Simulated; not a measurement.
AcSb (zincblende structure)

The computed numbers are results of r²SCAN, scalar-relativistic (no spin polarisation) in a plane-wave PAW code at 600 eV, 6×6×6 k-mesh, Gaussian smearing of 0.05 eV; PAW files: the program's generated set soft_2.

```
CELL_PARAMETERS angstrom
0.00000 3.76108 3.76108
3.76108 0.00000 3.76108
3.76108 3.76108 0.00000
ATOMIC_POSITIONS crystal
Ac 0.00000 0.00000 0.00000
Sb 0.25000 0.25000 0.25000
```

This is a trial structure made by placing the elements on a prototype's sites, so it needn't be the stable form.

Path: Γ–X–U | K–Γ–L–W–X, with Γ = (0.000, 0.000, 0.000), X = (-0.500, -0.500, 0.000), U = (-0.375, -0.375, 0.250), K = (-0.375, 0.000, 0.375), L = (0.000, 0.000, 0.500), W = (-0.500, -0.250, 0.250) in reciprocal vectors of the calculation's cell.

Problem. Is it a metal or an insulator, and if it has a gap, where are the band edges on this path?

Solution. An insulator with a gap of 1.60 eV on the path, the valence band topping at W and the conduction band bottoming at W; the smallest direct gap is 1.60 eV.

Bands as a text map, energy in eV from the Fermi level (dashes), each leg drawn with the same width:
```
  3.71 |     *    ***     *              *** *      *   
  3.43 |      *****        *        * *** *   ****** ***
  3.14 |    ******                       *        ******
  2.86 |    **    ***    *           ****   ******      
  2.57 |  **         **** **          ******            
  2.29 |**    *   *******  ************** ****          
  2.00 |  *    ***       ** **     *     *    **********
  1.71 |  *                *      *       *             
  1.43 |   *             *   *   *         *            
  1.14 |**  *                 ***           *           
  0.86 |     ************                    ***********
  0.57 |                                                
  0.29 |                                                
  0.00 |------------------------------------------------
 -0.29 |                                                
 -0.57 |                                                
 -0.86 |      ********                       ***********
 -1.14 |    **     *******                 **      **   
 -1.43 |   *          *** **       ********      **     
 -1.71 |***              *  *******        ******       
 -2.00 |  *              ** **   ***  ***********       
 -2.29 |   *         ****  *        **           **     
 -2.57 |    *********                              *****
 -2.86 |                                                
 -3.14 |                                                
 -3.43 |                                                
 -3.71 |                                                
 -4.00 |                                                
        Γ      X      UK       Γ       L       W       X
```

Formal charges Ac³⁺, Sb³⁻ balance and leave closed shells on every ion, so a band insulator is expected, and the gap is 1.60 eV.

Within 0.6 eV of the edges the projected states are 68 % Sb 5p at the top of the valence band and 85 % Ac 6d at the bottom of the conduction band. The valence edge mixes anion p with metal states, so the bond is partly covalent and the gap isn't a plain transfer from Sb to Ac.

Semilocal functionals underestimate band gaps, commonly by a third or more. Scalar-relativistic only: spin–orbit splittings of the heavy atoms' levels are missing.

Run time: a run of the r2SCAN single point behind this (2 atoms in its input) took 42 s on 2 threads of Arm Neoverse V1, with a peak memory of 0.96 GiB. The command was `dft run input.yaml --threads 2 --pin off --max-ram 3072MiB --backend cpu --events-out ev --progress --plain --runs-dir out`. The host was shared, so the time is rough. The program was a development build.
